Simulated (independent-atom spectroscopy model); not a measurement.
Simulated ion backscattering from a thin film (Rutherford cross sections with L'Ecuyer screening, mean atomic weights, no energy loss or resonances); ideal resolution, and atoms about as light as the ion give no peak. Conditions: 2.3 MeV ⁴He ions, scattering angle 165°.

Q: Every element of the compound shows at least one peak. Which elements are present, and in what ratio?

| energy (keV) | relative intensity |
| --- | --- |
| 992 | 29.5 |
| 1152 | 7.6 |
| 1536 | 46.9 |
| 1927 | 100.0 |

In this model the signal per atom, relative to the largest, is 0.0492 for the peak at 992, 0.0756 for the peak at 1152, 0.234 for the peak at 1536, 1.00 for the peak at 1927.

A: K₂NaYF₆. Assignments: 992 F, 1152 Na, 1536 K, 1927 Y. Intensity over signal per atom gives F 29.5/0.0492 ≈ 600, Na 7.6/0.0756 ≈ 100, K 46.9/0.234 ≈ 200, Y 100.0/1.00 ≈ 100, in the ratio 6 : 1 : 2 : 1.
